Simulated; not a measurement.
**From formation energies to a reaction energy: CdSe2**

The calculation used DFT PBE, scalar-relativistic, plane waves, PAW. Settings: cutoff 420 eV, Γ-centred meshes spaced at most about 0.3 Å⁻¹, and about 0.25 Å⁻¹ or finer for metals (2π included), Gaussian smearing. No spin polarisation.

The zero of energy is the elements' standard structures at the same level; no fitted shifts are applied.

Temperature and zero-point effects are left out. The reference form of Se is held partly by dispersion forces, which this level lacks.

A trial structure of CdSe2 (reached from: Ga2Cu type (P4/mmm); relaxed: space group P4/mmm (No. 123), a = 3.721 Å, c = 5.450 Å) has a formation energy of -0.047 eV/atom. It holds Se–Se pairs (shortest 2.52 Å). At its composition the lowest mixture among the elements and 2 reference phases computed alike (others may be missing) consists of these:

| phase | source | ΔE_f (eV/atom) |
| --- | --- | --- |
| Se (solid) | element | 0.000 |
| CdSe (F-43m) | Materials Project | -0.633 |

Question: Write the balanced decomposition and find its energy per atom, per formula unit and per mole of formula units.

Answer: Balancing Cd and Se gives CdSe2 → Se + CdSe. The left side holds 3 atoms, and the products take 1/3 (Se) and 2/3 (CdSe) of them. The mixture therefore lies at 1/3 × (0.000) + 2/3 × (-0.633) = -0.422 eV/atom. The reaction energy is -0.422 − (-0.047) = -0.375 eV/atom. Times 3 atoms that is -1.125 eV per CdSe2, and times 96.485 it is -109 kJ per mole of CdSe2. Decomposition is downhill, so the trial structure is unstable against this mixture.
